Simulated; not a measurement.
Input:

Input:
```yaml
crystal:
  lattice:
    - [3.8313175749, 0.0, 0.0]
    - [-1.9156587874, 3.3180183498, 0.0]
    - [0.0, 0.0, 12.8928239672]
  atoms:
    - { symbol: Zr, position: [0.3333333333, 0.6666666667, 0.116747164] }
    - { symbol: Zr, position: [0.6666666667, 0.3333333333, 0.883252836] }
    - { symbol: Zr, position: [0.6666666667, 0.3333333333, 0.616747164] }
    - { symbol: Zr, position: [0.3333333333, 0.6666666667, 0.383252836] }
    - { symbol: As, position: [0.0, 0.0, 0.0] }
    - { symbol: As, position: [0.0, 0.0, 0.5] }
    - { symbol: As, position: [0.3333333333, 0.6666666667, 0.75] }
    - { symbol: As, position: [0.6666666667, 0.3333333333, 0.25] }
kpoints:
  mp_grid: { grid: [12, 12, 4] }
hamiltonian:
  xc: r2scan
  pseudopotentials: { kind: paw }
scf:
  occupations: { method: gaussian, width: 0.05 }
relax:
  f_tol: 0.01
  max_steps: 60
  cell: { stress_tol: 0.008 }
output: { eigenvalues: true }
```

Output (shortened):

```
Pseudopotential: Zr, paw, valence charge 12
Pseudopotential: As, paw, valence charge 15
Functional definition: r2SCAN
Crystal: 8 atoms, lattice volume = 163.899 Å³
Basis set: ecut = 500 eV, 4145 PW (Γ), exchange–correlation on 120×120×384 points (64 copies of the dense FFT grid, shifted against one another)
Bands: 65, of which v1, the nominal top of the filled ones, is band 54 counted from 1 (53 counted from 0)
Symmetry: 24 space group operations
Space group: P63/mmc (ITA 194), of the structure as read, at distance tolerance 5.5e-5 Å
k-points: 57 of 576
SCF 1 converged in 9 iterations: F = -36249.118811 eV  dr2 = 4.35e-8
relax step   1: F+E_penalty+E_count = -36249.11881110 eV  Δ(F+E_penalty+E_count) = +0.000e0 eV  max|allowed force component| = 2.751e-2 eV/Å  Δτ_max = 0.0000 Å  P = -0.012 GPa  Ω = 163.899 Å³  (9 SCF iters, dr2 threshold 1.00e-7 eV, accepted)
Crystal: 8 atoms, lattice volume = 163.992 Å³
SCF 2 converged in 7 iterations: F = -36249.118244 eV  dr2 = 3.13e-8
relax step   2: F+E_penalty+E_count = -36249.11824367 eV  Δ(F+E_penalty+E_count) = +5.674e-4 eV  max|allowed force component| = 6.889e-2 eV/Å  Δτ_max = 0.0061 Å  P = -0.072 GPa  Ω = 163.992 Å³  energy of the carried Pulay correction = -3.185e-5 eV  (7 SCF …
Crystal: 8 atoms, lattice volume = 163.898 Å³
SCF 3 converged in 11 iterations: F = -36249.118908 eV  dr2 = 1.77e-12
relax step   3: F+E_penalty+E_count = -36249.11890770 eV  Δ(F+E_penalty+E_count) = -9.660e-5 eV  max|allowed force component| = 1.534e-4 eV/Å  Δτ_max = 0.0018 Å  P = -0.006 GPa  Ω = 163.898 Å³  energy of the carried Pulay correction = +4.277e-8 eV  (11 SCF iters, accepted)
Crystal: 8 atoms, lattice volume = 163.890 Å³
Basis set: ecut = 500 eV, 4133 PW (Γ), exchange–correlation on 120×120×384 points (64 copies of the dense FFT grid, shifted against one another)
SCF 4 converged in 6 iterations: F = -36249.118911 eV  dr2 = 1.62e-10
relax step   4: F+E_penalty+E_count = -36249.11891109 eV  Δ(F+E_penalty+E_count) = -3.396e-6 eV  max|allowed force component| = 3.630e-4 eV/Å  Δτ_max = 0.0000 Å  P = -0.003 GPa  Ω = 163.890 Å³  energy of the carried Pulay correction = +2.807e-6 eV  (6 SCF …
Crystal: 8 atoms, lattice volume = 163.888 Å³
SCF 5 converged in 6 iterations: F = -36249.118912 eV  dr2 = 2.11e-11
relax step   5: F+E_penalty+E_count = -36249.11891238 eV  Δ(F+E_penalty+E_count) = -1.292e-6 eV  max|allowed force component| = 1.328e-6 eV/Å  Δτ_max = 0.0000 Å  P = +0.000 GPa  Ω = 163.888 Å³  energy of the carried Pulay correction = +3.458e-6 eV  (6 SCF …
Crystal: 8 atoms, lattice volume = 163.888 Å³
SCF 6 converged in 4 iterations: F = -36249.118911 eV  dr2 = 1.37e-12
relax step   6: F+E_penalty+E_count = -36249.11891074 eV  Δ(F+E_penalty+E_count) = +1.648e-6 eV  max|allowed force component| = 5.481e-7 eV/Å  Δτ_max = 0.0000 Å  P = +0.000 GPa  Ω = 163.888 Å³  stress off target by 1.19e-3 GPa  SCF on the basis re-selected at …
SCF converged after 4 iterations
Stability not checked: this state was not tested for a lower state beside it, because too few of the mixer's solves of this state at the end of the SCF gave a …
Free energy (F): -36249.118911 eV
Harris-Foulkes:  -36249.118911 eV  (|F-HF|=0.00e0)
Internal energy: -36249.114805 eV  (E = F + TS)
E sigma→0 (E₀):  -36249.116858 eV
Entropy (-TS):   -0.004105 eV (-0.513 meV/atom)
Fermi energy:    14.086679 eV
--- Per-component energies (eV) ---
  E_band       = -1222.809064
  E_kinetic    = 1749.319381
  E_local      = -8940.705355  (includes V_loc(G=0)·N_el)
  E_nonlocal   = -2363.765425
  E_hartree    = 4449.802777
  E_xc         = -926.082300
  E_vxc        = -1189.218142  (∫ρ·V_xc dr)
  E_paw        = -19275.446772  (= ΣΔE_a)
  E_vpaw       = 555.244715  (= ΣTr[D̂ρ^β])
  E_aug_tail   = 0.000017  (compensation charges beyond the density's cutoff)
  E_vtau       = 66.710197  (kinetic-family band-sum trace: ∫τ·v_τ [+ j·A + Jᵃ·Aᵃ] dr)
  E_ewald      = -10935.748531
  E_core_change = -6.488598  (= ΣΔE_core)
  E_smearing   = -0.004105  (= −TS)
  E_closure    =  0.000000  (closes the sum)
  Σ components = -36249.118911   (vs F -36249.118911, Δ=0.00e0)
--- Forces (eV/Å), atoms counted from 1 ---
  atom   1  Zr     0.00000000     0.00000000    -0.00000055
  atom   2  Zr     0.00000000     0.00000000     0.00000055
  atom   3  Zr     0.00000000     0.00000000    -0.00000055
  atom   4  Zr     0.00000000     0.00000000     0.00000055
  atom   5  As     0.00000000     0.00000000     0.00000000
  atom   6  As     0.00000000     0.00000000     0.00000000
  atom   7  As     0.00000000     0.00000000     0.00000000
  atom   8  As     0.00000000     0.00000000     0.00000000
  max |Σ_I F_I| component: 3.18e-18 eV/Å
--- Stress (GPa, compression-positive) ---
       -0.000567       0.000000       0.000000
        0.000000      -0.000567       0.000000
        0.000000       0.000000       0.001186
  P = ⅓ Tr σ = 0.0000 GPa (0.000 kbar)
--- Band table (eV; the first three rows and the last of 57) ---
  k-point 0: bands = ["-37.2997", "-37.2885", "-37.2867", "-37.2754", "-22.4508", "-22.4508", "-22.4508", "-22.4508", "-22.4212", "-22.4212", "-22.4161", "-22.4161", "-22.4161", "-22.4161", "-22.0823", "-22.0823", "-22.0823", "-22.0823", "-22.0723", …
  k-point 1: bands = ["-37.2988", "-37.2923", "-37.2828", "-37.2763", "-22.4508", "-22.4508", "-22.4508", "-22.4508", "-22.4212", "-22.4212", "-22.4161", "-22.4161", "-22.4161", "-22.4161", "-22.0823", "-22.0823", "-22.0823", "-22.0823", "-22.0723", …
  k-point 2: bands = ["-37.2962", "-37.2962", "-37.2789", "-37.2789", "-22.4508", "-22.4508", "-22.4508", "-22.4508", "-22.4212", "-22.4212", "-22.4161", "-22.4161", "-22.4161", "-22.4161", "-22.0823", "-22.0823", "-22.0823", "-22.0823", "-22.0723", …
  k-point 56: bands = ["-37.2803", "-37.2803", "-37.2696", "-37.2696", "-22.4487", "-22.4487", "-22.4487", "-22.4487", "-22.4188", "-22.4188", "-22.4150", "-22.4150", "-22.4150", "-22.4150", "-22.0839", "-22.0839", "-22.0823", "-22.0823", "-22.0706", …
--- Relaxed structure (5 steps of the walk, 4 accepted, 1 SCFs on fresh bases) ---
  F+E_penalty+E_count = -36249.11891074 eV   max|allowed force component| = 5.481e-7 eV/Å   (the final SCF, on the basis selected at the relaxed cell)
  cell:  # Å, volume = 163.8884 Å³
    - [3.8313442270173947, -2.8867713601047267e-11, 0.0]
    - [-1.9156721134836974, 3.318041431254352, 0.0]
    - [0.0, 0.0, 12.891846530090811]
  atoms:
    - { symbol: Zr, position: [0.33333333333333326, 0.6666666666666665, 0.11660997050839224] }
    - { symbol: Zr, position: [0.6666666666666666, 0.33333333333333326, 0.8833900294916076] }
    - { symbol: Zr, position: [0.6666666666666666, 0.33333333333333326, 0.6166099705083921] }
    - { symbol: Zr, position: [0.33333333333333326, 0.6666666666666665, 0.3833900294916077] }
    - { symbol: As, position: [0.0, 0.0, 0.0] }
    - { symbol: As, position: [0.0, 0.0, 0.49999999999999994] }
    - { symbol: As, position: [0.33333333333333326, 0.6666666666666665, 0.7499999999999999] }
    - { symbol: As, position: [0.6666666666666666, 0.33333333333333326, 0.24999999999999997] }
```

Cost: very roughly 4 core-minutes on shared cores.

Space group P6_3/mmc. The workflow started from a Materials Project entry (that database holds measured and hypothetical structures alike); the Crystallography Open Database files this formula in space group No. 194, but the cells were not matched. Whether it is the stable phase at ambient conditions was not checked. Symmetry was held in the r²SCAN relaxation; its stability against distortions is not shown here. No spin polarisation was allowed. Spin–orbit coupling is left out wherever it is not named.

Potentials: the later of the program's two PAW sets.

The program is a plane-wave DFT code.
